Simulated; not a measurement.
### Question
Each is relaxed and computed with r²SCAN (plane waves, PAW). Which is the only metal?
A. BaAlGeH, P3m1 (Ba on 1b, Al on 1a, Ge on 1c, H on 1a)
B. GeRh2, Pnma (Ge on 4c, Rh on 4c, Rh on 4c)
C. TiO2, Pnma (Ti on 4c, O on 4c, O on 4c)
D. GaGeTe, R-3m (Ga on 6c, Ge on 6c, Te on 6c)

### Answer
B, GeRh2, Pnma (Ge on 4c, Rh on 4c, Rh on 4c). GeRh2: metal; BaAlGeH: gap 1.02 eV (indirect); GaGeTe: gap 0.60 eV (direct); TiO2: gap 3.56 eV (indirect). Not the usual ambient phase: TiO2, Pnma (Ti on 4c, O on 4c, O on 4c). Standing as an ambient phase not checked: GeRh2, Pnma (Ge on 4c, Rh on 4c, Rh on 4c); BaAlGeH, P3m1 (Ba on 1b, Al on 1a, Ge on 1c, H on 1a); GaGeTe, R-3m (Ga on 6c, Ge on 6c, Te on 6c). Weakly bound layers, chains or molecules computed without a dispersion correction, so cells and soft constants are ill determined: GaGeTe, R-3m (Ga on 6c, Ge on 6c, Te on 6c). All cells were relaxed under the symmetry of their starts (and spin orders); stability against distortions was not tested throughout. Rows with no word on spin ran without spin polarisation. Scalar-relativistic: spin–orbit coupling is off unless named, which matters more the heavier the elements.

Potentials: the later of the program's two PAW sets.
